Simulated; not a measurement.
In plane-wave PAW PBE, In₃Ru in the tetragonal phase (P4_2/mnm; In on 8j, In on 4c, Ru on 4f) relaxes to a = 7.088 Å, c = 7.364 Å. Its formation energy from the elements is -0.14 eV/atom, with no fitted shifts.

The Kohn–Sham gap is 0.24 eV (indirect). The valence maximum lies on the A–Z line, 12 % of the way from A and the conduction minimum on the Γ–Z line, 77 % of the way from Γ (2 equivalent valleys).

The workflow started from a Materials Project entry (that database holds measured and hypothetical structures alike); the Crystallography Open Database copy checked does not list it. Its standing as an ambient phase is unchecked. Symmetry was held in the PBE relaxation; whether a distortion lowers the energy is not shown. The run is not spin-polarised. The references are the lowest solids computed at this level, not always the standard phases. Spin–orbit coupling is left out wherever it is not named.

Potentials: the later of the program's two PAW sets.
